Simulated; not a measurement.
Input file for the program:

Input:
```yaml
crystal:
  lattice:
    - [2.1202784437, -5.6639842113, 0.0]
    - [2.1202784437, 5.6639842113, 0.0]
    - [0.0, 0.0, 4.5163655742]
  atoms:
    - { symbol: Sr, position: [0.8609609406, 0.1390390594, 0.75] }
    - { symbol: Sr, position: [0.1390390594, 0.8609609406, 0.25] }
    - { symbol: Pd, position: [0.5708824113, 0.4291175887, 0.75] }
    - { symbol: Pd, position: [0.4291175887, 0.5708824113, 0.25] }
kpoints:
  mp_grid: { grid: [10, 10, 9] }
hamiltonian:
  xc: r2scan
  pseudopotentials: { kind: paw }
scf:
  occupations: { method: gaussian, width: 0.1 }
relax:
  f_tol: 0.01
  max_steps: 60
  cell: { stress_tol: 0.008 }
output: { eigenvalues: true }
```

Output (shortened):

```
Pseudopotential: Sr, paw, valence charge 10
Pseudopotential: Pd, paw, valence charge 18
Functional definition: r2SCAN
Crystal: 4 atoms, lattice volume = 108.476 Å³
Basis set: ecut = 500 eV, 2763 PW (Γ), exchange–correlation on 180×180×144 points (64 copies of the dense FFT grid, shifted against one another)
Bands: 34, of which v1, the nominal top of the filled ones, is band 28 counted from 1 (27 counted from 0)
Symmetry: 8 space group operations
Space group: Cmcm (ITA 63), of the structure as read, at distance tolerance 4.8e-5 Å
k-points: 155 of 900
SCF 1 converged in 8 iterations: F = -21084.167147 eV  dr2 = 5.40e-8
relax step   1: F+E_penalty+E_count = -21084.16714739 eV  Δ(F+E_penalty+E_count) = +0.000e0 eV  max|allowed force component| = 1.043e-2 eV/Å  Δτ_max = 0.0000 Å  P = +0.044 GPa  Ω = 108.476 Å³  (8 SCF iters, dr2 threshold 1.00e-7 eV, accepted)
Crystal: 4 atoms, lattice volume = 108.611 Å³
Basis set: ecut = 500 eV, 2771 PW (Γ), exchange–correlation on 180×180×144 points (64 copies of the dense FFT grid, shifted against one another)
SCF 2 converged in 7 iterations: F = -21084.167129 eV  dr2 = 5.27e-9
relax step   2: F+E_penalty+E_count = -21084.16712877 eV  Δ(F+E_penalty+E_count) = +1.862e-5 eV  max|allowed force component| = 1.131e-2 eV/Å  Δτ_max = 0.0030 Å  P = -0.010 GPa  Ω = 108.611 Å³  energy of the carried Pulay correction = -6.922e-5 eV  (7 SCF …
Crystal: 4 atoms, lattice volume = 108.577 Å³
SCF 3 converged in 7 iterations: F = -21084.167177 eV  dr2 = 9.83e-10
relax step   3: F+E_penalty+E_count = -21084.16717740 eV  Δ(F+E_penalty+E_count) = -4.863e-5 eV  max|allowed force component| = 7.504e-4 eV/Å  Δτ_max = 0.0018 Å  P = -0.006 GPa  Ω = 108.577 Å³  energy of the carried Pulay correction = -5.178e-5 eV  (7 SCF …
Crystal: 4 atoms, lattice volume = 108.553 Å³
SCF 4 converged in 7 iterations: F = -21084.167196 eV  dr2 = 1.00e-10
relax step   4: F+E_penalty+E_count = -21084.16719608 eV  Δ(F+E_penalty+E_count) = -1.868e-5 eV  max|allowed force component| = 1.049e-3 eV/Å  Δτ_max = 0.0003 Å  P = +0.004 GPa  Ω = 108.553 Å³  energy of the carried Pulay correction = -3.913e-5 eV  (7 SCF …
Crystal: 4 atoms, lattice volume = 108.561 Å³
SCF 5 converged in 6 iterations: F = -21084.167193 eV  dr2 = 2.33e-10
relax step   5: F+E_penalty+E_count = -21084.16719307 eV  Δ(F+E_penalty+E_count) = +3.003e-6 eV  max|allowed force component| = 4.719e-5 eV/Å  Δτ_max = 0.0001 Å  P = +0.000 GPa  Ω = 108.561 Å³  energy of the carried Pulay correction = -4.350e-5 eV  (6 SCF …
Crystal: 4 atoms, lattice volume = 108.561 Å³
SCF 6 converged in 7 iterations: F = -21084.167237 eV  dr2 = 6.21e-13
relax step   6: F+E_penalty+E_count = -21084.16723729 eV  Δ(F+E_penalty+E_count) = -4.422e-5 eV  max|allowed force component| = 3.622e-5 eV/Å  Δτ_max = 0.0000 Å  P = +0.000 GPa  Ω = 108.561 Å³  stress off target by 1.98e-3 GPa  SCF on the basis re-selected at …
SCF converged after 7 iterations
Free energy (F): -21084.167237 eV
Harris-Foulkes:  -21084.167237 eV  (|F-HF|=0.00e0)
Internal energy: -21084.162712 eV  (E = F + TS)
E sigma→0 (E₀):  -21084.164975 eV
Entropy (-TS):   -0.004525 eV (-1.131 meV/atom)
Fermi energy:    10.402524 eV
--- Per-component energies (eV) ---
  E_band       = -789.580505
  E_kinetic    = 1528.673339
  E_local      = -7278.349496  (includes V_loc(G=0)·N_el)
  E_nonlocal   = 837.614762
  E_hartree    = 2836.744984
  E_xc         = -647.645699
  E_vxc        = -822.211985  (∫ρ·V_xc dr)
  E_paw        = -12977.649948  (= ΣΔE_a)
  E_vpaw       = -783.379389  (= ΣTr[D̂ρ^β])
  E_aug_tail   = 0.000215  (compensation charges beyond the density's cutoff)
  E_vtau       = 54.582013  (kinetic-family band-sum trace: ∫τ·v_τ [+ j·A + Jᵃ·Aᵃ] dr)
  E_ewald      = -5382.354623
  E_core_change = -1.196246  (= ΣΔE_core)
  E_smearing   = -0.004525  (= −TS)
  E_closure    =  0.000000  (closes the sum)
  Σ components = -21084.167237   (vs F -21084.167237, Δ=0.00e0)
--- Forces (eV/Å), atoms counted from 1 ---
  atom   1  Sr     0.00000000     0.00003622     0.00000000
  atom   2  Sr     0.00000000    -0.00003622     0.00000000
  atom   3  Pd     0.00000000     0.00002477     0.00000000
  atom   4  Pd     0.00000000    -0.00002477     0.00000000
  max |Σ_I F_I| component: 0.0 eV/Å
--- Stress (GPa, compression-positive) ---
        0.001981       0.000000       0.000000
        0.000000       0.000699       0.000000
        0.000000       0.000000      -0.001326
  P = ⅓ Tr σ = 0.0005 GPa (0.005 kbar)
--- Band table (eV; the first three rows and the last of 155) ---
  k-point 0: bands = ["-75.6889", "-75.6709", "-40.6674", "-40.6225", "-40.6177", "-40.5965", "-40.5631", "-40.5317", "-26.1022", "-26.0591", "-7.7155", "-7.5957", "-7.4739", "-7.4184", "-7.4101", "-7.3942", "5.7061", "7.1005", "7.2605", "7.2742", "7.4432", …
  k-point 1: bands = ["-75.6884", "-75.6714", "-40.6670", "-40.6248", "-40.6171", "-40.5972", "-40.5613", "-40.5317", "-26.1005", "-26.0601", "-7.7052", "-7.6001", "-7.4722", "-7.4340", "-7.4122", "-7.4031", "5.8360", "7.0147", "7.3128", "7.3971", "7.4725", …
  k-point 2: bands = ["-75.6868", "-75.6730", "-40.6654", "-40.6311", "-40.6152", "-40.5990", "-40.5564", "-40.5321", "-26.0959", "-26.0629", "-7.6757", "-7.6093", "-7.4748", "-7.4670", "-7.4291", "-7.4182", "6.2105", "6.9586", "7.4124", "7.5473", "7.6029", …
  k-point 154: bands = ["-75.6815", "-75.6783", "-40.6563", "-40.6486", "-40.6089", "-40.6053", "-40.5430", "-40.5375", "-26.0778", "-26.0767", "-7.7400", "-7.7317", "-7.4521", "-7.4325", "-7.4089", "-7.4039", "7.2208", "7.3792", "7.6114", "7.6191", "7.6892", …
--- Relaxed structure (5 steps of the walk, 5 accepted, 1 SCFs on fresh bases) ---
  F+E_penalty+E_count = -21084.16723729 eV   max|allowed force component| = 3.622e-5 eV/Å   (the final SCF, on the basis selected at the relaxed cell)
  cell:  # Å, volume = 108.5611 Å³
    - [2.122890120486323, -5.669802486341303, 0.0]
    - [2.122890120486323, 5.669802486341303, 0.0]
    - [0.0, 0.0, 4.509711851228688]
  atoms:
    - { symbol: Sr, position: [0.8610616909323878, 0.13893830906761212, 0.75] }
    - { symbol: Sr, position: [0.13893830906761212, 0.8610616909323878, 0.25] }
    - { symbol: Pd, position: [0.5711229007011472, 0.4288770992988527, 0.75] }
    - { symbol: Pd, position: [0.4288770992988527, 0.5711229007011472, 0.25] }
```

Cost: very roughly 3 core-minutes on shared cores.

The first step of the workflow began from a Materials Project structure, measured or hypothetical; the Crystallography Open Database copy checked does not list it. Its standing as an ambient phase is unchecked. The r²SCAN relaxation kept the symmetry of its start; whether a distortion lowers the energy is not shown. No spin polarisation was allowed. Scalar-relativistic: spin–orbit coupling is off unless named, which matters more the heavier the elements.

Potentials: the later of the program's two PAW sets.

The program is a plane-wave DFT code.
